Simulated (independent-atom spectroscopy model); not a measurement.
## Simulated characterisation of NiRh₂S₄

Density 5.655 g/cm³ (from a DFT-relaxed cell); formula mass 393 g/mol; mass fractions Ni 14.9 %, Rh 52.4 %, S 32.7 %.

**Core-loss edges.** Calculated core-loss signals from Born partial cross sections, each subshell integrated from its own tabulated edge; fine structure, white lines and giant resonances are missing. Listed are K, p, d and f edges from 35 to 3200 eV; where a pair is split by more than 0.35 of the window only the lower edge is given, and overlap of windows is ignored.

Conditions: 300 keV beam, collection semi-angle 50 mrad, window 100 eV.

| edge (eV) | assignment | relative intensity | cross section (b) |
| --- | --- | --- | --- |
| 47 | Rh N2,3 | 84.4 | 76200 |
| 66 | Ni M2,3 | 16.1 | 29100 |
| 162 | S L2,3 | 100.0 | 45200 |
| 307 | Rh M4,5 | 19.9 | 18000 |
| 496 | Rh M2,3 | 3.0 | 2740 |
| 853 | Ni L2,3 | 1.3 | 2270 |
| 2472 | S K | 0.15 | 67.0 |
| 3004 | Rh L3 | 0.098 | 88.4 |

**Photoelectron survey.** Simulated without chemical shifts from Dirac-Slater cross sections, dipole angular factors and TPP-2M paths; analyser transmission is flat. The TPP-2M gap parameter is set to 0, which shortens the paths if the solid is an insulator. Listed are full shells bound by more than 14 eV, with kinetic energy above 150 eV and area above 1 % of the strongest (a doublet is listed only if both partners pass the cuts on binding and kinetic energy, and then whole if its stronger partner passes 1 %); Auger lines and the 2s levels of N, O and F are left out, and shallow levels are bands in real solids.

Conditions: photon energy 1486.7 eV, 60° between source and analyser.

Peaks as binding energy (eV) (assignment, relative intensity): 47.3 (Rh 4p3/2, 16.8), 50.5 (Rh 4p1/2, 8.6), 66.2 (Ni 3p3/2, 10.3), 68.0 (Ni 3p1/2, 5.4), 81.4 (Rh 4s, 8.2), 110.8 (Ni 3s, 6.4), 162.5 (S 2p3/2, 29.1), 163.6 (S 2p1/2, 14.9), 230.9 (S 2s, 38.6), 307.2 (Rh 3d5/2, 100.0), 311.9 (Rh 3d3/2, 68.9), 496.5 (Rh 3p3/2, 79.3), 521.3 (Rh 3p1/2, 39.1), 628.1 (Rh 3s, 27.7), 852.7 (Ni 2p3/2, 55.2), 870.0 (Ni 2p1/2, 27.9), 1008.6 (Ni 2s, 17.2).

**X-ray optical constants.** Computed refractive index n = 1 − δ + iβ (Henke tables, independent atoms, no near-edge structure). The attenuation length counts photoabsorption alone, and no critical angle is given where β exceeds 0.3 δ.

```csv
hν (eV),δ,β,attenuation length (μm),critical angle (°)
91.84,4.808e-02,1.755e-02,0.0612,–
184,9.192e-03,1.010e-02,0.0531,–
228,7.830e-03,6.481e-03,0.0668,–
239,7.382e-03,5.913e-03,0.0698,–
277,6.045e-03,4.379e-03,0.0813,–
1253.6,6.218e-04,1.495e-04,0.526,2.02
5414.7,3.716e-05,4.038e-06,4.51,0.494
6403.8,2.661e-05,2.170e-06,7.10,0.418
6930.3,2.269e-05,1.617e-06,8.81,0.386
8080,1.652e-05,9.095e-07,13.4,0.329
```

The total electron density is 1.58 per Å³.

**Electron-excited X-ray lines.** Line intensities are computed for a thin foil, without absorption or detector efficiency. Only a fixed set of main lines is modelled (Kα, Kβ; from Sc Lℓ, Lη, Lα, Lβ1-4,6,15, Lγ1-3; from Gd Mα and Mβ, which are rough), and Siegbahn partners within 80 eV are merged at their weighted mean. Lines under 0.5 % are left out.

Conditions: 60 keV beam, spectrum up to 10 keV.

```
energy (keV)  assignment  relative intensity
       0.743       Ni Lℓ                 2.0
       0.851    Ni Lα1,2                26.4
       0.868      Ni Lβ1                 7.2
       0.940    Ni Lβ3,4                 1.4
       2.307     S Kα1,2               100.0
       2.377       Rh Lℓ                 2.1
       2.464     S Kβ1,3                 6.2
       2.519       Rh Lη                0.61
       2.696    Rh Lα1,2                55.3
       2.834      Rh Lβ1                20.0
       2.906    Rh Lβ3,4                 4.6
       3.001   Rh Lβ2,15                 3.7
       3.144      Rh Lγ1                 1.4
       3.364    Rh Lγ2,3                0.79
       7.472    Ni Kα1,2                21.2
       8.265    Ni Kβ1,3                 2.9
```
